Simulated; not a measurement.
## Zn started in the widest void in diamond, 65 atoms, charge +2

All numbers below come from DFT, PBEsol, PAW, plane waves.

Command:

```sh
dft run in.yaml --threads 4 --pin off --max-ram 61750MiB --runs-dir r --events-out ev --progress --plain --backend cuda --devices 0, --max-vram 37GiB
```

The input less its lattice and atoms:

```yaml
crystal:
  symmetry: { detect: false }
kpoints:
  mp_grid: { grid: [1, 1, 1], shift: [0.25, 0.25, 0.25] }
hamiltonian:
  xc: pbesol
total_charge: 2
scf:
  occupations: { method: fermi_dirac, width: 0.01 }
relax:
  f_tol: 0.03
  max_steps: 80
  escape_saddle: false
  adjacent_minimum: "off"
output:
  forces: true
  eigenvalues: true
  populations: true
  charged_corrections: { epsilon: 5.7 }
```

Start:

```
C Zn
1.0
     7.10761    0.00000    0.00000
     0.00000    7.10761    0.00000
     0.00000    0.00000    7.10761
C Zn
64 1
Direct
  0.99647 0.00357 0.00058
  0.00200 0.99544 0.49935
  0.00054 0.49722 0.00115
  0.00262 0.50004 0.49994
  0.49807 0.00297 0.00234
  0.50250 0.00220 0.49707
  0.50081 0.50040 0.99999
  0.50572 0.50023 0.49896
  0.12849 0.12580 0.12193
  0.12357 0.12409 0.61915
  0.12029 0.62345 0.12800
  0.12226 0.62612 0.62355
  0.62512 0.12704 0.12620
  0.62406 0.12330 0.62299
  0.61886 0.62872 0.12843
  0.62976 0.62477 0.62572
  0.25023 0.24973 0.99576
  0.24536 0.24952 0.50227
  0.25254 0.75457 0.99742
  0.25173 0.74812 0.50183
  0.74860 0.25244 0.99987
  0.74590 0.25276 0.49785
  0.74811 0.74956 0.99955
  0.75193 0.75274 0.50440
  0.37302 0.36996 0.12927
  0.37464 0.37870 0.62523
  0.37675 0.87265 0.12557
  0.37367 0.87644 0.61969
  0.87290 0.36958 0.12249
  0.87778 0.37650 0.62676
  0.87457 0.87565 0.12641
  0.87332 0.87314 0.62478
  0.25238 0.99927 0.25083
  0.24949 0.00527 0.75406
  0.25126 0.50008 0.24759
  0.24829 0.50272 0.74629
  0.74857 0.99626 0.24924
  0.75108 0.99724 0.75053
  0.74975 0.50543 0.24950
  0.74961 0.49773 0.74729
  0.38041 0.12085 0.37014
  0.37252 0.12608 0.87469
  0.37915 0.62675 0.37146
  0.37149 0.62443 0.88030
  0.87657 0.12250 0.37979
  0.87865 0.12956 0.87616
  0.87672 0.62719 0.37463
  0.87447 0.62781 0.87228
  0.99552 0.24703 0.25630
  0.99785 0.25170 0.74631
  0.99820 0.75066 0.24920
  0.99990 0.74768 0.74564
  0.50250 0.25093 0.24965
  0.50695 0.25166 0.74750
  0.50129 0.74704 0.24845
  0.50557 0.75125 0.74940
  0.12544 0.37545 0.37622
  0.12411 0.37504 0.87287
  0.12793 0.87581 0.37316
  0.12602 0.87757 0.87780
  0.62311 0.37362 0.37950
  0.62122 0.37408 0.87941
  0.62453 0.87728 0.37718
  0.62528 0.87508 0.87031
  0.37501 0.37017 0.37423
```

Steps:

```tsv
step	energy less the first (eV)	largest force component (eV/Å)
start	0.000	10.245
1	-7.240	5.050
2	-9.615	0.814
3	-9.630	0.599
4	-9.665	0.224
5	-9.666	0.301
6	-9.669	0.236
7	-9.671	0.148
8	-9.671	0.148
9	-9.672	0.035
10	-9.672	0.019
```

A structure on the way, about -9.67 eV from the start:

```
C Zn
1.0
     7.10761    0.00000    0.00000
     0.00000    7.10761    0.00000
     0.00000    0.00000    7.10761
C Zn
64 1
Direct
  0.99934 0.99945 0.99902
  0.99745 0.99748 0.49961
  0.99752 0.50006 0.99717
  0.99614 0.50166 0.50124
  0.50000 0.99759 0.99717
  0.50160 0.99636 0.50128
  0.50162 0.50170 0.99599
  0.51863 0.51906 0.51840
  0.12413 0.12426 0.12374
  0.11804 0.11813 0.63166
  0.11823 0.63204 0.11786
  0.12533 0.62527 0.62487
  0.63211 0.11808 0.11763
  0.62525 0.12564 0.62487
  0.62518 0.62516 0.12519
  0.63471 0.63494 0.63449
  0.24707 0.24719 0.99454
  0.23215 0.23282 0.51109
  0.24930 0.75200 0.99755
  0.24804 0.75429 0.50176
  0.75197 0.24939 0.99735
  0.75436 0.24828 0.50177
  0.74997 0.75007 0.99997
  0.75309 0.75331 0.50048
  0.37385 0.37375 0.10503
  0.37789 0.37820 0.64600
  0.37499 0.87482 0.12226
  0.37536 0.87585 0.62772
  0.87478 0.37511 0.12222
  0.87571 0.37554 0.62758
  0.87505 0.87508 0.12509
  0.87563 0.87585 0.62541
  0.24697 0.99499 0.24651
  0.24938 0.99783 0.75149
  0.23278 0.51135 0.23253
  0.24811 0.50228 0.75401
  0.75193 0.99779 0.24909
  0.75006 0.00041 0.74979
  0.75430 0.50218 0.24780
  0.75321 0.50086 0.75294
  0.37378 0.10521 0.37301
  0.37519 0.12274 0.87426
  0.37776 0.64618 0.37748
  0.37541 0.62810 0.87544
  0.87474 0.12256 0.37470
  0.87508 0.12547 0.87470
  0.87563 0.62802 0.37520
  0.87564 0.62574 0.87544
  0.99498 0.24703 0.24658
  0.99778 0.24944 0.75156
  0.99776 0.75193 0.24911
  0.00007 0.75022 0.74982
  0.51169 0.23292 0.23186
  0.50214 0.24834 0.75385
  0.50201 0.75429 0.24799
  0.50059 0.75331 0.75297
  0.10534 0.37381 0.37325
  0.12259 0.37518 0.87437
  0.12250 0.87470 0.37471
  0.12526 0.87516 0.87478
  0.64634 0.37798 0.37727
  0.62802 0.37557 0.87540
  0.62793 0.87572 0.37522
  0.62558 0.87584 0.87553
  0.37798 0.37706 0.37769
```

End:

```
C Zn
1.0
     7.10761    0.00000    0.00000
     0.00000    7.10761    0.00000
     0.00000    0.00000    7.10761
C Zn
64 1
Direct
  0.99939 0.99949 0.99908
  0.99759 0.99768 0.49969
  0.99760 0.50010 0.99728
  0.99637 0.50153 0.50113
  0.50002 0.99768 0.99727
  0.50145 0.99645 0.50113
  0.50145 0.50153 0.99606
  0.51899 0.51904 0.51869
  0.12430 0.12440 0.12398
  0.11809 0.11818 0.63154
  0.11808 0.63195 0.11777
  0.12557 0.62514 0.62473
  0.63188 0.11816 0.11776
  0.62505 0.12567 0.62473
  0.62504 0.62513 0.12528
  0.63460 0.63470 0.63428
  0.24713 0.24723 0.99474
  0.23273 0.23281 0.51098
  0.24946 0.75194 0.99751
  0.24818 0.75447 0.50170
  0.75185 0.24956 0.99751
  0.75439 0.24828 0.50171
  0.74997 0.75007 0.99983
  0.75310 0.75319 0.50040
  0.37358 0.37365 0.10512
  0.37724 0.37732 0.64619
  0.37500 0.87489 0.12229
  0.37539 0.87580 0.62743
  0.87480 0.37509 0.12230
  0.87572 0.37548 0.62744
  0.87503 0.87512 0.12493
  0.87562 0.87572 0.62521
  0.24711 0.99515 0.24679
  0.24948 0.99792 0.75152
  0.23280 0.51152 0.23249
  0.24819 0.50211 0.75405
  0.75185 0.99791 0.24916
  0.74997 0.00023 0.74967
  0.75437 0.50211 0.24788
  0.75311 0.50080 0.75280
  0.37354 0.10550 0.37323
  0.37502 0.12271 0.87447
  0.37713 0.64656 0.37683
  0.37539 0.62785 0.87540
  0.87480 0.12270 0.37469
  0.87503 0.12534 0.87472
  0.87570 0.62784 0.37508
  0.87563 0.62561 0.87532
  0.99508 0.24722 0.24680
  0.99784 0.24956 0.75153
  0.99782 0.75194 0.24915
  0.00012 0.75007 0.74966
  0.51134 0.23279 0.23237
  0.50204 0.24828 0.75406
  0.50201 0.75446 0.24788
  0.50070 0.75320 0.75279
  0.10547 0.37364 0.37326
  0.12262 0.37510 0.87447
  0.12260 0.87489 0.37469
  0.12524 0.87513 0.87472
  0.64653 0.37733 0.37693
  0.62777 0.37548 0.87540
  0.62775 0.87579 0.37508
  0.62552 0.87572 0.87532
  0.37886 0.37877 0.37848
```

Self-consistency was reached.

Time: 27 s of wall time on one NVIDIA H100 with 4 processor threads, on a host shared with other runs; peak host memory 1.2 GiB.

Q: How much energy did the relaxation gain, and which atom moved most?

A: 9.67 eV in 10 steps, from a start with small random displacements (neighbours that lie too close to an added atom are first pushed off); atom 8 (C) moved 0.22 Å, the median atom 0.04 Å (drift of the whole cell removed).
